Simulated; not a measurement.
An input:

Input:
```yaml
crystal:
  lattice:
    - [3.1422910355, 0.0, 0.0]
    - [-1.5711455177, 2.7213038628, 0.0]
    - [0.0, 0.0, 3.5259851844]
  atoms:
    - { symbol: Sc, position: [0.0, 0.0, 0.0] }
    - { symbol: B, position: [0.6666666667, 0.3333333333, 0.5] }
    - { symbol: B, position: [0.3333333333, 0.6666666667, 0.5] }
kpoints:
  mp_grid: { grid: [15, 15, 12] }
hamiltonian:
  xc: r2scan
  pseudopotentials: { kind: paw }
scf:
  occupations: { method: gaussian, width: 0.05 }
relax:
  f_tol: 0.01
  max_steps: 60
  cell: { stress_tol: 0.03 }
output: { eigenvalues: true }
```

Q: How many symmetry operations and irreducible k-points will the run report?

A: 24 operations, 189 of 2700 k-points.

Q: With a cutoff of 500 eV, how many plane waves at Γ?

A: 781.

It took roughly 40 core-seconds on shared server cores.

Space group P6/mmm. The first step of the workflow began from a Materials Project structure, measured or hypothetical; the Crystallography Open Database files this formula in space group No. 191, but the cells were not matched. Its standing as an ambient phase is unchecked. Symmetry was held in the r²SCAN relaxation; its stability against distortions is not shown here. The run is not spin-polarised.

Potentials: the later of the program's two PAW sets.

The program is a plane-wave DFT code.
